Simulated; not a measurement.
CdTe:
```cif
data_CdTe
_chemical_formula_sum 'Cd1 Te1'
_space_group_name_H-M_alt 'P 1'
_space_group_IT_number 1
_cell_length_a 4.33017
_cell_length_b 4.33017
_cell_length_c 4.33017
_cell_angle_alpha 60.000
_cell_angle_beta 60.000
_cell_angle_gamma 60.000
loop_
_space_group_symop_operation_xyz
  'x, y, z'
loop_
_atom_site_label
_atom_site_type_symbol
_atom_site_fract_x
_atom_site_fract_y
_atom_site_fract_z
_atom_site_occupancy
Cd1 Cd 0.00000 0.00000 0.00000 1
Te1 Te 0.50000 0.50000 0.50000 1
```

Relaxed with PBE.

Task: Which orbitals make up the states near the Fermi level in PBE in a plane-wave PAW code?

Result: Within 0.5 eV of the Fermi level: Te 5p 83 %, Cd 5s 10 %. Projections are on Löwdin-orthogonalised atomic valence shells; empty p or d shells of many metals are not among them.

Task: Tabulate the density of states.

Result: States/eV per cell of 2 atoms, in 0.25 eV bins, energy from the Fermi level.

```tsv
E (eV)	total	Te 5p	Cd 5s	Cd 4d
-7.85	2.12	0.06	0.01	1.81
-7.60	1.41	0.02	0.01	1.14
-7.35	0.05	0.00	0.00	0.04
-7.10	0.00	0.00	0.00	0.00
-6.85	0.00	0.00	0.00	0.00
-6.60	0.00	0.00	0.00	0.00
-6.35	0.00	0.00	0.00	0.00
-6.10	0.00	0.00	0.00	0.00
-5.85	0.00	0.00	0.00	0.00
-5.60	0.00	0.00	0.00	0.00
-5.35	0.00	0.00	0.00	0.00
-5.10	0.02	0.01	0.01	0.00
-4.85	0.46	0.26	0.17	0.02
-4.60	0.78	0.45	0.28	0.02
-4.35	1.13	0.66	0.40	0.03
-4.10	1.59	0.93	0.54	0.04
-3.85	1.87	1.30	0.43	0.03
-3.60	0.83	0.53	0.20	0.02
-3.35	0.53	0.33	0.13	0.01
-3.10	0.75	0.55	0.14	0.01
-2.85	0.86	0.67	0.12	0.01
-2.60	0.98	0.80	0.11	0.01
-2.35	1.08	0.91	0.09	0.02
-2.10	1.29	1.12	0.08	0.02
-1.85	1.56	1.39	0.06	0.02
-1.60	1.51	1.34	0.05	0.03
-1.35	1.48	1.33	0.04	0.03
-1.10	1.47	1.32	0.03	0.03
-0.85	1.49	1.33	0.05	0.03
-0.60	1.52	1.36	0.06	0.03
-0.35	1.51	1.35	0.07	0.04
-0.10	1.48	1.31	0.08	0.04
0.15	0.30	0.18	0.10	0.00
0.40	0.22	0.07	0.12	0.00
0.65	0.27	0.09	0.14	0.00
0.90	0.33	0.11	0.16	0.00
1.15	0.39	0.13	0.19	0.00
1.40	0.47	0.16	0.22	0.00
1.65	0.56	0.20	0.25	0.00
1.90	0.69	0.24	0.29	0.00
2.15	0.95	0.35	0.40	0.01
2.40	1.11	0.40	0.45	0.01
2.65	0.87	0.27	0.33	0.00
2.90	0.90	0.22	0.29	0.00
3.15	0.60	0.13	0.18	0.00
3.40	0.21	0.04	0.05	0.00
3.65	0.45	0.05	0.05	0.00
3.90	0.68	0.05	0.05	0.00
4.15	1.02	0.05	0.05	0.00
4.40	1.28	0.05	0.04	0.00
4.65	1.55	0.05	0.04	0.00
```

Space group Fm-3m (rock salt). This is a known high-pressure phase of the composition, computed here at zero pressure and temperature. The cell was relaxed with PBE under the symmetry of its start; its stability against distortions is not shown here. Spin–orbit coupling is left out wherever it is not named.

Potentials: the earlier of the program's two PAW sets.
